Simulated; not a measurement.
# Cl₂ on several surfaces: where does it stick?

Plane-wave DFT, PBE, scalar-relativistic PAW potentials, cutoff 420 eV, no spin-orbit coupling; no spin polarisation. One Cl₂ on the relaxed slab of each surface, relaxed from 2 to 3 starts; the lowest end is kept. E_ads counts from the clean slab and the free molecule, negative is bound, no zero-point or thermal terms.

```csv
surface,area per molecule (Å²),slab thickness (Å)
"Ir (Fm-3m)(100), top plane Ir",30,5.8
"Ru (P6_3/mmc)(001), top plane Ru",26,6.4
"NaCl (Fm-3m)(100), top plane NaCl",65,5.7
```

Q: Order the surfaces by binding, and say what becomes of the molecule.

A:
| surface | E_ads (eV) | ends as | lowest atom over the slab (Å) |
| --- | --- | --- | --- |
| Ru (P6_3/mmc)(001), top plane Ru | -3.97 | Cl + Cl | 1.81 |
| Ir (Fm-3m)(100), top plane Ir | -3.74 | Cl + Cl | 1.95 |
| NaCl (Fm-3m)(100), top plane NaCl | -0.22 | one piece | 2.50 |

Q: What does that mean for selective growth or etching at 500 K?

A: Where it stays in one piece the residence time is τ = 10⁻¹³ s × exp(−E_ads/k_BT): NaCl (Fm-3m)(100), top plane NaCl 10^-11 s. Where it came apart without a barrier in the relaxation, the energy is that of a reaction, and the way back is recombination. The spread of 3.75 eV between the strongest and the weakest surface is 87 k_BT, which favours Ru (P6_3/mmc)(001), top plane Ru. Selectivity in a process also hangs on barriers, coverage, defects and the groups that really cover the surface; few starts were tried, so lower ends can exist, and without a dispersion term weak binding is underestimated by some tenths of an eV.

Spin-orbit coupling, left out, matters for the members with heavy elements. Slabs are thin, meshes coarse (errors of a tenth or two of an eV), and their faces ideal or simply closed, not reconstructed as in a reactor.

Cost: about 220 core-minutes for the runs cited, on AMD EPYC 9R45 (Zen 5), Intel Xeon Platinum 8375C (Ice Lake), Arm Neoverse N1 (shared hosts).